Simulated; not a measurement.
SiO2 in space group P4_32_12 (No. 96; Si on 4a, O on 8b) under volume change, the unnamed program at the PBEsol level (PAW), shape and atoms relaxed at each volume.

```json
[
 {"V (Å³/atom)": "13.442", "E − E(relaxed) (meV/atom)": "(withheld)", "P (GPa)": "(withheld)", "gap on the k-mesh (eV)": "(withheld)"},
 {"V (Å³/atom)": "13.885", "E − E(relaxed) (meV/atom)": "2.4", "P (GPa)": "0.90", "gap on the k-mesh (eV)": "5.64"},
 {"V (Å³/atom)": "14.329", "E − E(relaxed) (meV/atom)": "0.6", "P (GPa)": "0.43", "gap on the k-mesh (eV)": "5.60"},
 {"V (Å³/atom)": "14.772", "E − E(relaxed) (meV/atom)": "0.0", "P (GPa)": "0.01", "gap on the k-mesh (eV)": "5.57"},
 {"V (Å³/atom)": "15.215", "E − E(relaxed) (meV/atom)": "(withheld)", "P (GPa)": "(withheld)", "gap on the k-mesh (eV)": "(withheld)"},
 {"V (Å³/atom)": "15.658", "E − E(relaxed) (meV/atom)": "2.0", "P (GPa)": "-0.67", "gap on the k-mesh (eV)": "5.52"},
 {"V (Å³/atom)": "16.101", "E − E(relaxed) (meV/atom)": "4.4", "P (GPa)": "-0.99", "gap on the k-mesh (eV)": "5.50"}
]
```

**Question.** Some entries are withheld; supply them.

**Answer.** 
- 15.215, E − E(relaxed) (meV/atom): 0.5
- 15.215, P (GPa): -0.38
- 15.215, gap on the k-mesh (eV): 5.54
- 13.442, E − E(relaxed) (meV/atom): 5.6
- 13.442, P (GPa): 1.46
- 13.442, gap on the k-mesh (eV): 5.67

**Question.** What does a third-order Birch–Murnaghan fit give for V₀, B₀ and B′?

**Answer.** V₀ = 14.78 Å³/atom, B₀ = 13.2 GPa, B′ = 3.3.

**Question.** How does the gap respond to pressure near equilibrium?

**Answer.** dE_g/d ln V ≈ -1.0 eV, so dE_g/dP = −(dE_g/d ln V)/B₀ ≈ 73 meV/GPa (for the gap sampled on this mesh).

The workflow started from a Materials Project entry (that database holds measured and hypothetical structures alike); the Crystallography Open Database files this formula in space group No. 96, but the cells were not matched. The structure is α-cristobalite, here as the mirror image of its form in space group No. 92, with the same energy and gap; it is metastable at ambient conditions, where α-quartz (No. 152 or 154) is the stable phase. The PBEsol relaxation kept the symmetry of its start; its stability against distortions is not shown here.

Potentials: the earlier of the program's two PAW sets. The files were generated under PBE; for other functionals the program regenerates the frozen cores, and for LDA and PBEsol the local potential too.
